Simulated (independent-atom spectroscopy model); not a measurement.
Calculated thin-foil intensities (RBEB ionisation, xraylib yields and rates) for an ideal detector. Only a fixed set of main lines is modelled (Kα, Kβ; from Sc Lℓ, Lη, Lα, Lβ1-4,6,15, Lγ1-3; from Gd Mα and Mβ, which are rough), and Siegbahn partners within 80 eV are merged at their weighted mean. Lines under 0.5 % are left out. Conditions: 200 keV beam, spectrum up to 20 keV.

Question: Which composition gives this spectrum?

```
energy (keV)  relative intensity
       0.525                14.7
       0.677               100.0
       0.884                 3.2
       0.907                 1.1
       1.012                56.4
       1.035                21.9
       1.107                 2.9
       2.195                90.7
       2.281                48.3
       8.631                52.8
       8.722                 3.0
       9.572                 7.2
       9.899                 6.0
       9.989                52.5
      10.647                0.56
      11.481                0.73
      11.561                 2.7
      11.824                20.6
      11.923                11.0
      11.992                 3.0
      13.830                 4.1
      14.158                0.68
      14.262                0.83
```

In this model the signal per atom, relative to the largest, is 0.325 for the peak at 0.525, 0.368 for the peak at 0.677, 0.621 for the peak at 1.012, 1.00 for the peak at 2.195.

A. Zn₂Hg₂O₃F₇
B. Zn₂Hg₂OF₆
C. Zn₂Hg₃O₂F₁₂
D. Zn₂Hg₂OF₃

Answer: B. Assignments: 0.525 O Kα1,2, 0.677 F Kα1,2, 0.884 Zn Lℓ, 0.907 Zn Lη, 1.012 Zn Lα1,2, 1.035 Zn Lβ1, 1.107 Zn Lβ3,4, 2.195 Hg Mα1,2, 2.281 Hg Mβ, 8.631 Zn Kα1,2, 8.722 Hg Lℓ, 9.572 Zn Kβ1,3, 9.899 Hg Lα2, 9.989 Hg Lα1, 10.647 Hg Lη, 11.481 Hg Lβ6, 11.561 Hg Lβ4, 11.824 Hg Lβ1, 11.923 Hg Lβ2,15, 11.992 Hg Lβ3, 13.830 Hg Lγ1, 14.158 Hg Lγ2, 14.262 Hg Lγ3. Intensity over signal per atom gives O 14.7/0.325 ≈ 45, F 100.0/0.368 ≈ 270, Zn 56.4/0.621 ≈ 91, Hg 90.7/1.00 ≈ 91, in the ratio 1 : 6 : 2 : 2.
